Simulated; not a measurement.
The elements of this relaxed trial crystal are hidden behind letters.

```
lattice vectors (Å)
   3.6213    0.0000    0.0000
  -1.8107    3.1362    0.0000
   0.0000    0.0000   11.1049
fractional positions
X 0.0000 0.0000 0.0000
X 0.6667 0.3333 0.2757
X 0.3333 0.6667 0.7243
X 0.0000 0.0000 0.5000
Z 0.6667 0.3333 0.8622
Z 0.3333 0.6667 0.1378
```

All numbers below come from DFT PBE, scalar-relativistic, plane waves, PAW. Cutoff 420 eV, Γ-centred 12×12×4 mesh (6-atom cell), Gaussian smearing of 0.10 eV, no spin polarisation.

```
Space group                                : P-3m1 (No. 164)
Conventional cell                          : a = 3.621 Å, c = 11.105 Å
Volume per atom                            : 21.02 Å³
Density                                    : 2.12 g/cm³
Formation energy                           : −0.84 eV/atom
Gap on the 12×12×4 mesh of the 6-atom cell : 0 eV (the bands overlap slightly)
```

Energies are uncorrected and count from the elements' standard states at the same level.

Q: X is an s-block element of period 3 and Z is a p-block element of period 3. Which elements are they?

A: X = Mg, Z = S, so the formula is Mg2S. Density times volume gives a mean mass of 2.12 × 21.02/1.6605 = 26.8 u per atom, and this set has 26.9 u. Among the elements that the hints allow, noble gases aside, only these give it. Mg on a site of symmetry -3m has 6 S at 2.59 Å; around Mg on a site of symmetry 3m lie 3 S at 2.59 Å and 3 Mg at 3.25 Å; S is surrounded by 6 Mg at 2.59 Å; 1 more site not described.

The zero gap may come from the functional, which often closes small gaps, or the cell may be a true semimetal. A later test with randomly moved atoms came back to the same energy, though modes that don't fit the test's cell weren't probed.

Timing: of two of the runs behind this (PBE cell relaxation; inputs of 6 atoms), the shorter needed 6 s of wall time and the longer 30 s, on one thread of Intel Xeon 6975P-C (Granite Rapids). Launch command: `dft run input.yaml --threads 1 --pin off --max-ram 2560MiB --backend cpu --events-out ev --progress --plain --runs-dir out`. The hosts were shared, so the times are rough. The program was a development build.
